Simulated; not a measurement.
Relaxing scandium (fcc)

These are results of DFT, r2SCAN, plane waves (500 eV) with PAW, scalar-relativistic, not measurements. The PAW files were generated under PBE, with cores re-solved for the functional.

k-point mesh 12×12×12, Fermi-Dirac smearing 0.05 eV, starting moments 1.00 μB. Cell and atoms relax.

Starting structure:

```
Sc
1.0
     0.00000    2.32086    2.32086
     2.32086    0.00000    2.32086
     2.32086    2.32086    0.00000
Sc
1
Direct
  0.00000 0.00000 0.00000
```

Q: The pressure at the start is 1.2 GPa. By how much does the volume change?

A: From 25.00 to 25.53 Å³ per atom, 2.1 %. The final cell has a = 4.674 Å.

Q: How much energy does the relaxation gain?

A: 2.0 meV per atom.

Q: Which magnetic state does it end in?

A: ferromagnetic, net 0.90 μB per atom; moments 0.62 μB.

Run time: a run of the r2SCAN relaxation behind this took 12 s of wall time on 2 threads of Arm Neoverse V1, with a peak memory of 0.38 GiB. The host was shared, and the program was a development build.
